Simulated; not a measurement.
LaNiO$_{3}$ in space group R-3c (No. 167; La on 6a, Ni on 6b, O on 18e) under volume change, plane-wave PAW PBEsol, shape and atoms relaxed at each volume.

| V (Å³/atom) | E − E(relaxed) (meV/atom) | P (GPa) |
|---|---|---|
| 9.948 | (withheld) | (withheld) |
| 10.276 | (withheld) | (withheld) |
| 10.604 | 6.2 | 6.22 |
| 10.932 | 0.0 | -0.01 |
| 11.260 | 5.6 | -5.24 |
| 11.588 | 21.1 | -9.78 |
| 11.916 | 45.0 | -13.55 |

Problem. Fill in the missing entries.

Solution. 
- 9.948, E − E(relaxed) (meV/atom): 62.4
- 9.948, P (GPa): 22.12
- 10.276, E − E(relaxed) (meV/atom): 26.2
- 10.276, P (GPa): 13.57

Problem. What does a third-order Birch–Murnaghan fit give for V₀, B₀ and B′?

Solution. V₀ = 10.93 Å³/atom, B₀ = 190 GPa, B′ = 4.4.

The first step of the workflow began from a Materials Project structure, measured or hypothetical; the Crystallography Open Database files this formula in space group No. 167, but the cells were not matched. Whether it is the stable phase at ambient conditions was not checked. Symmetry was held in the PBEsol relaxation; of distortions, only those at the zone centre were tested. The workflow began spin-polarised and lost its moments. No Hubbard U is applied. Scalar-relativistic: spin–orbit coupling is off unless named, which matters more the heavier the elements.

Potentials: the earlier of the program's two PAW sets. The files were generated under PBE; for other functionals the program regenerates the frozen cores, and for LDA and PBEsol the local potential too.
